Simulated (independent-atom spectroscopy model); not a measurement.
Simulated ion backscattering from a thin film (Rutherford cross sections with L'Ecuyer screening, mean atomic weights, no energy loss or resonances); ideal resolution, and atoms about as light as the ion give no peak. Conditions: 2 MeV ⁷Li ions, scattering angle 120°.

Question: Which composition gives this spectrum?

```csv
energy (keV),relative intensity
1025,10.7
1645,48.0
1763,100.0
```

In this model the signal per atom, relative to the largest, is 0.0534 for the peak at 1025, 0.480 for the peak at 1645, 1.00 for the peak at 1763.

A. Er₂AgS
B. Er₂Ag₃S₂
C. ErAgS₂
D. Er₂Ag₃S

Answer: C. Assignments: 1025 S, 1645 Ag, 1763 Er. Intensity over signal per atom gives S 10.7/0.0534 ≈ 200, Ag 48.0/0.480 ≈ 100, Er 100.0/1.00 ≈ 100, in the ratio 2 : 1 : 1.
